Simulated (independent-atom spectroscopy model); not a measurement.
# Hf₃Te₂: electron backscattering and penetration

Material: Hf₃Te₂, density 10.34 g/cm³ (from a DFT-relaxed cell). Simulated by single-scattering Monte Carlo in a thick homogeneous target (6000 tracks per energy, so values carry statistical noise): Dirac partial-wave elastic cross sections of free atoms and continuous slowing down by the Joy-Luo formula, without straggling or secondary electrons. Tracks are followed down to 3 % of the beam energy or 100 eV, whichever is larger.

Beam tilt 0° from the normal.

```
beam (keV)  backscatter coefficient  mean exit energy / beam energy  depth holding 99 % of tracks (nm)  median deposition depth (nm)  radius holding 90 % of exits (nm)
         2                     0.42                            0.72                                 38                            10                                 16
         7                     0.42                            0.75                                200                            56                                 96
        50                     0.46                            0.77                               4100                          1200                               2200
```

Run: 2.0 s of CPU time on 1 thread of Intel(R) Xeon(R) Processor @ 2.60GHz (shared host), peak memory 0.87 GiB.
